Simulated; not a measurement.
**ScCd (Pm-3m), a sublattice moved along a line**

Theory: DFT PBE, scalar-relativistic, plane waves, PAW. The runs took a 420 eV cutoff, a Γ-centred 14×14×14 mesh and Gaussian smearing (0.15 eV). No spin polarisation. Energies are free energies at this smearing, counted from the undisturbed cell; pressure is positive in compression.

The starting cell (as given, not relaxed at this level; it stands at 1.0 GPa, and it needn't be the usual structure):

```
Sc Cd
1.0
     3.52626    0.00000    0.00000
     0.00000    3.52626    0.00000
     0.00000    0.00000    3.52626
Sc Cd
1 1
Direct
  0.50000 0.50000 0.50000
  0.00000 0.00000 0.00000
```

Every Sc atom is moved by x along the Cartesian unit vector (0.707, -0.707, 0.000); the cell and all other atoms stay fixed. The cell is metallic on the mesh throughout.

```csv
x (Å),ΔE (meV/cell),force along x on the moved atoms (eV/Å),pressure (GPa)
-0.1000,17.5,0.35,1.2
-0.0500,4.4,0.17,1.0
0.0000,0.0,0.00,1.0
0.0750,9.8,-0.26,1.1
```

Run times: 4 of the runs behind this (PBE single point; inputs of 2 atoms) took 3.7 to 22 s of wall time each, on one thread (processor not recorded). Launch command: `dft run input.yaml --threads 1 --pin off --max-ram 1228MiB --backend cpu --events-out ev --progress --plain --runs-dir out`. The program was a development build.
